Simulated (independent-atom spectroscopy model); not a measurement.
**X-ray reflectivity of C / Ag / GaN**

Calculated: specular X-ray reflectivity by Parratt recursion with Névot-Croce roughness and Henke factors; no beam divergence or background; θ is the grazing angle of incidence, not 2θ. Photon energy 8047.8 eV; layers from the top.

```
layer  density (g/cm³)  thickness (nm)  roughness of its top (nm)
    C             2.02            53.3                       0.56
   Ag             9.25            14.8                       0.46
  GaN             6.15       substrate                       0.76
```

(θ (°), log₁₀ R): (0.060, 0.00), (0.070, 0.00), (0.080, 0.00), (0.090, 0.00), (0.100, 0.00), (0.110, 0.00), (0.120, 0.00), (0.130, 0.00), (0.140, 0.00), (0.150, 0.00), (0.160, 0.00), (0.170, 0.00), (0.180, 0.00), (0.190, 0.00), (0.200, -0.01), (0.210, -0.01), (0.220, -0.16), (0.230, -0.03), (0.240, -0.03), (0.250, -0.07), (0.260, -0.10), (0.270, -0.06), (0.280, -0.05), (0.290, -0.07), (0.300, -0.10), (0.310, -0.13), (0.320, -0.12), (0.330, -0.10), (0.340, -0.11), (0.350, -0.14), (0.360, -0.20), (0.370, -0.24), (0.380, -0.24), (0.390, -0.24), (0.400, -0.26), (0.410, -0.34), (0.420, -0.45), (0.430, -0.58), (0.440, -0.65), (0.450, -0.69), (0.460, -0.76), (0.470, -0.92), (0.480, -1.18), (0.490, -1.52), (0.500, -1.81), (0.510, -1.87), (0.520, -1.74), (0.530, -1.59), (0.540, -1.48), (0.550, -1.47), (0.560, -1.53), (0.570, -1.66), (0.580, -1.74), (0.590, -1.68), (0.600, -1.57), (0.610, -1.51), (0.620, -1.54), (0.630, -1.66), (0.640, -1.86), (0.650, -2.07)

The reflectivity stays below one half from 0.41° on. Away from its ends the grid shows 5 minima deeper than 0.02 in log₁₀ R, and log₁₀ R is -2.1 at 0.65°.
